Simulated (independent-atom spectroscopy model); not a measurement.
## Data sheet for Er₇CoI₁₂ from an independent-atom model

Density 6.211 g/cm³ (from a DFT-relaxed cell); formula mass 2750 g/mol; mass fractions Er 42.5 %, Co 2.1 %, I 55.3 %.

**Ion backscattering.** Simulated ion backscattering from a thin film (Rutherford cross sections with L'Ecuyer screening, mean atomic weights, no energy loss or resonances); ideal resolution, and atoms about as light as the ion give no peak.

Conditions: 2 MeV ⁴He ions, scattering angle 170°.

```
energy (keV)  assignment  relative intensity  kinematic factor  cross section (b/sr)
        1527          Co                 2.2            0.7634                 0.947
        1765           I               100.0            0.8823                  3.65
        1819          Er                95.7            0.9094                  5.99
```

**Neutron scattering length density.** Calculated from tabulated bound coherent scattering lengths (real part) and cross sections, with absorption scaled as 1/v; nuclear scattering only. The compound holds a resonant absorber, so the scattering length and the 1/v rule are uncertain.

Wavelength 10 Å.

| Quantity | Value |
| --- | --- |
| Scattering length density | 1.64 × 10⁻⁶ Å⁻² |
| Absorption coefficient | 9.25 cm⁻¹ |
| Incoherent coefficient | 0.0220 cm⁻¹ |
| N × coherent cross section (no crystal structure) | 0.131 cm⁻¹ |
| 1/e length, absorption and incoherent | 1.08 mm |
| X-ray scattering length density at Cu Kα (rₑNΣf₁, Henke) | 40.9 × 10⁻⁶ Å⁻² |
